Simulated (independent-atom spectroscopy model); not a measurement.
Computed as the mass-weighted sum of elemental attenuation coefficients from the Elam tables. Densities come from database cells, mostly DFT-relaxed, and some compounds are hypothetical. Photon energy 20 keV.

Question: Order these materials by μ/ρ (cm²/g), smallest first.
A. ThSe₂O₆ (5.819 g/cm³)
B. ThB₄W (11.169 g/cm³)
C. Cs₂PaF₇ (5.708 g/cm³)
D. Th₂Co₁₇ (9.994 g/cm³)
E. Th₂Ge (10.631 g/cm³)

Answer: C (37.92), D (48.81), A (60.55), B (73.68), E (86.71).
